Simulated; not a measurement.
Mn₅Ge₃:
```
CELL_PARAMETERS angstrom
      7.19117     0.00000     0.00000
     -3.59559     6.22774     0.00000
      0.00000     0.00000     5.00007
ATOMIC_POSITIONS crystal
  Mn 0.24126 0.24126 0.75000
  Mn 0.75874 0.75874 0.25000
  Mn 0.00000 0.24126 0.25000
  Mn 0.00000 0.75874 0.75000
  Mn 0.75874 0.00000 0.75000
  Mn 0.24126 0.00000 0.25000
  Mn 0.33333 0.66667 0.00000
  Mn 0.66667 0.33333 0.00000
  Mn 0.66667 0.33333 0.50000
  Mn 0.33333 0.66667 0.50000
  Ge 0.60516 0.00000 0.25000
  Ge 0.39484 0.00000 0.75000
  Ge 0.60516 0.60516 0.75000
  Ge 0.39484 0.39484 0.25000
  Ge 0.00000 0.60516 0.25000
  Ge 0.00000 0.39484 0.75000
```
The run started spin-polarised and ended ferromagnetic.

Relaxed with r²SCAN. Special points in fractions of this cell's reciprocal vectors: Γ (0.000, 0.000, 0.000); M (0.500, 0.000, 0.000); K (0.333, 0.333, 0.000); A (0.000, 0.000, 0.500); L (0.500, 0.000, 0.500); H (0.333, 0.333, 0.500).

**Question.** List the band energies nearest the Fermi level at these points for plane-wave PAW r²SCAN.

**Answer.** In eV from the Fermi level; about four levels below and three above (degenerate sets whole), none deeper than 8.9 eV; points with the same levels are listed once.

```csv
k,below,above
Γ ↑,-1.38 -1.38 -0.99 -0.94,0.07 0.07 0.29 0.29
M ↑,-1.35 -0.63 -0.61 -0.06,0.17 0.24 0.56
K ↑,-1.37 -1.37 -1.34 -1.20,0.22 0.27 0.27
A ↑,-1.04 -1.04 -1.04 -1.04,1.67 1.67 2.61 2.61 2.61 2.61
L ↑,-0.83 -0.83 -0.46 -0.46,0.37 0.37 0.49 0.49
H ↑,-1.18 -1.18 -1.18 -1.18 -0.71 -0.71,1.22 1.22 1.26 1.26 1.26 1.26
Γ ↓,-1.06 -1.06 -1.06 -1.05 -0.98 -0.24 -0.24,0.20 0.20 0.69
M ↓,-0.71 -0.45 -0.35 -0.27,0.14 0.56 0.66
K ↓,-0.54 -0.54 -0.36 -0.32,0.40 0.40 0.83
A ↓,-0.81 -0.81 -0.81 -0.81 -0.06 -0.06,0.50 0.50 0.62 0.62 0.62 0.62
L ↓,-0.12 -0.12 -0.10 -0.10,0.45 0.45 0.65 0.65
H ↓,-0.32 -0.32 -0.32 -0.32 -0.01 -0.01,0.35 0.35 0.35 0.35
```

Space group P6_3/mcm. The first step of the workflow began from a Materials Project structure, measured or hypothetical; the Crystallography Open Database copy checked does not list it. Its standing as an ambient phase is unchecked. Symmetry was held in the r²SCAN relaxation; whether a distortion lowers the energy is not shown. Magnetic state: ferromagnetic, the only order run, not a proven ground state. Other orbital occupations within this spin state were not tried. For itinerant 3d metals, meta-GGAs of the SCAN family and hybrids are commonly reported to give too large moments. Scalar-relativistic: spin–orbit coupling is off unless named, which matters more the heavier the elements.

Potentials: the later of the program's two PAW sets.
